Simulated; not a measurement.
According to r²SCAN in a plane-wave PAW code, CoNiN$_{2}$ in the trigonal phase (R-3m; Co on 3b, Ni on 3a, N on 6c) relaxes to a = 2.709 Å, c = 17.126 Å. Co has 6 nearest neighbours from 1.90 Å (octahedral); Ni has 2 nearest neighbours from 1.78 Å (linear). Against the elements it lies at 0.43 eV/atom, with no fitted shifts.

Electronic character: metallic (no gap). The magnetic state found is ferromagnetic. The net moment is 0.21 μB per atom.

The start of the workflow was typed in or built on a structure type; neither database checked (COD, Materials Project) lists it. Whether it is the stable phase at ambient conditions was not checked. The r²SCAN relaxation kept the symmetry of its start; whether a distortion lowers the energy is not shown. Magnetic state: ferromagnetic, the only order run, not a proven ground state. Its formation energy is positive at this level, so the cell may be metastable or incomplete. Other orbital occupations within this spin state were not tried. No Hubbard U is applied. For itinerant 3d metals, meta-GGAs of the SCAN family and hybrids are commonly reported to give too large moments. The references are the lowest solids computed at this level, not always the standard phases (solids in place of the gases).

Potentials: the earlier of the program's two PAW sets.
